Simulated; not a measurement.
YN:
```xyz
2
Lattice="0.0000 2.4532 2.4532 2.4532 0.0000 2.4532 2.4532 2.4532 0.0000" Properties=species:S:1:pos:R:3 pbc="T T T"
Y      0.0000     0.0000     0.0000
N      2.4532     2.4532     2.4532
```

Relaxed with PBE. Special points in fractions of this cell's reciprocal vectors: Γ (0.000, 0.000, 0.000); X (0.500, 0.000, 0.500); U (0.625, 0.250, 0.625); K (0.375, 0.375, 0.750); L (0.500, 0.500, 0.500); W (0.500, 0.250, 0.750).

### Question
List the band energies nearest the valence-band maximum at these points for PBE (plane waves, PAW).

### Answer
In eV from the valence-band maximum; about four levels below and three above (degenerate sets whole), none deeper than 8.9 eV; points with the same levels are listed once.

```
k              below           above
-  -----------------  --------------
Γ     0.00 0.00 0.00  3.13 3.13 3.13
X  -1.52 -0.40 -0.40  0.21 6.79 7.12
U  -2.18 -1.60 -1.30  2.45 6.20 6.98
L  -4.04 -2.22 -2.22  5.64 6.31 6.31
W  -2.13 -1.55 -1.55  3.98 3.98 7.21
```

Space group Fm-3m (rock salt). The PBE relaxation kept the symmetry of its start. The run is not spin-polarised. Spin–orbit coupling is left out wherever it is not named.

Potentials: the earlier of the program's two PAW sets.
